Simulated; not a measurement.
# Calculated ¹⁷O NMR of the central transition for CaMg2H24Cl6O12

Cell: a Materials Project structure (computed, not necessarily an observed phase), atoms as given.

```cif
data_CaMg2H24Cl6O12
_symmetry_space_group_name_H-M 'R-3:H'
_symmetry_Int_Tables_number 148
_cell_length_a 10.2531
_cell_length_b 10.2531
_cell_length_c 17.7717
_cell_angle_alpha 90.000
_cell_angle_beta 90.000
_cell_angle_gamma 120.000
loop_
_atom_site_label
_atom_site_type_symbol
_atom_site_symmetry_multiplicity
_atom_site_Wyckoff_symbol
_atom_site_fract_x
_atom_site_fract_y
_atom_site_fract_z
Ca Ca 3 a 0.0000 0.0000 0.0000
Mg Mg 6 c 0.0000 0.0000 0.6773
H4 H 18 f 0.0402 0.1853 0.7960
H10 H 18 f 0.1795 0.2762 0.7416
H16 H 18 f 0.0114 0.7917 0.5825
H22 H 18 f 0.8433 0.7631 0.5818
Cl Cl 18 f 0.2648 0.8477 0.5721
O34 O 18 f 0.0756 0.1900 0.7439
O40 O 18 f 0.9395 0.8126 0.6085
```

One atom of each set is listed; the run and its k-mesh use a cell of 45 atoms with edges of 8.37, 8.37, 8.37 Å.

Level of theory: DFT, PBE, plane waves and PAW, scalar-relativistic, 420 eV cutoff, Γ-centred 3×3×3 k-points, Fermi–Dirac smearing 0.02 eV.

¹⁷O has I = 5/2 and Q = -25.58 mb (Pyykkö 2018); at 28.2 T its Larmor frequency is ν₀ = 162.8 MHz. Only the quadrupole interaction is simulated: positions count from each site's isotropic chemical shift, and J coupling is left out, as are shift anisotropy and dipolar coupling, which fast spinning averages.

Task: Simulate the second-order pattern (fast magic-angle spinning, Gaussian broadening 0.3 kHz) of site O40 (2 H at 0.98 Å, 1 Mg at 2.09 Å).

Result: The calculation gives C_Q = 10.0 MHz and η = 0.71, so ν_Q = 1.50 MHz and the centre of gravity lies at -26.4 ppm (-4.30 kHz).

offset (kHz), height and a bar:
```
   -10.45          0 
    -9.98          4 #
    -9.50          8 ##
    -9.03          9 ###
    -8.56         19 ######
    -8.08         23 #######
    -7.61         24 #######
    -7.14         27 ########
    -6.66         29 #########
    -6.19         33 ##########
    -5.72         46 ##############
    -5.25        100 ##############################
    -4.77         79 ########################
    -4.30         77 #######################
    -3.83         89 ###########################
    -3.35         66 ####################
    -2.88         54 ################
    -2.41         47 ##############
    -1.93         42 #############
    -1.46         38 ###########
    -0.99         35 ###########
    -0.51         33 ##########
    -0.04         11 ###
     0.43          0
```


The run took 46 s of wall time (46 s of CPU time) and 0.96 GiB at its peak, on 1 thread of Arm Neoverse V2 (aarch64; 8 cores open to the job, memory cap 2.5 GiB, no GPU), a shared host with a load of 0.5 a core.
